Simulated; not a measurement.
All numbers below come from DFT PBE, scalar-relativistic, plane waves, PAW.

Cutoff 420 eV; k points 12×12×8 on the computed 4-atom cell (Γ-centred); Gaussian smearing, width 0.10 eV; no spin polarisation.

Structure with the computed forces (eV/Å) in the last three columns:

```xyz
4
Lattice="2.4693 -2.4814 0.0000 2.4693 2.4814 0.0000 0.0000 0.0000 5.6701" Properties=species:S:1:pos:R:3:forces:R:3 pbc="T T T" pressure_GPa=-9.97
Te    0.0000    0.0000    0.0000    0.0000    0.0000    0.0000
Rh    2.4693    0.0000    4.2418    0.0000    0.0000   -0.9770
Rh    0.0000    0.0000    2.8351    0.0000    0.0000    0.0000
Rh    2.4693    0.0000    1.4284    0.0000    0.0000    0.9770
```

Stress tensor (GPa, compression positive):

```
 -9.83   0.00   0.00
  0.00 -10.33   0.00
  0.00   0.00  -9.75
```

Run time: the PBE single point behind this (4 atoms in its input) took 52 s of wall time on one thread (processor not recorded). The program was a development build.
